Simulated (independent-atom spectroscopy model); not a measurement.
Angle-resolved photoemission from 9.5 nm WO₃ on Al₂O₃

Calculated: angle-resolved photoelectron peak ratio of a uniform film on a substrate, with effective attenuation lengths from TPP-2M inelastic mean free paths (nominal band gaps) corrected for elastic scattering by the single-scattering albedo, Dirac-Hartree-Slater cross sections, magic-angle geometry in the dipole approximation. Angles are from the surface normal. Film WO₃ (6.39 g/cm³) on Al₂O₃ (3.95 g/cm³), photon energy 5414.7 eV, peaks W 3d5/2 (film) and Al 1s (substrate).

Attenuation lengths: 4.57 nm for the film peak in the film, 4.85 nm for the substrate peak in the film and 6.94 nm in the substrate.

The ratio is R = R∞·[1 − exp(−d/(L_f cos θ))]/exp(−d/(L_s cos θ)), with L_f and L_s the first two lengths and R∞ = 1.147 the ratio of the bulk signals, which holds the third.

```csv
emission angle (°),film/substrate ratio
0,7.12
10,7.37
20,8.22
30,10.0
40,13.8
45,17.4
50,23.2
55,34.0
```
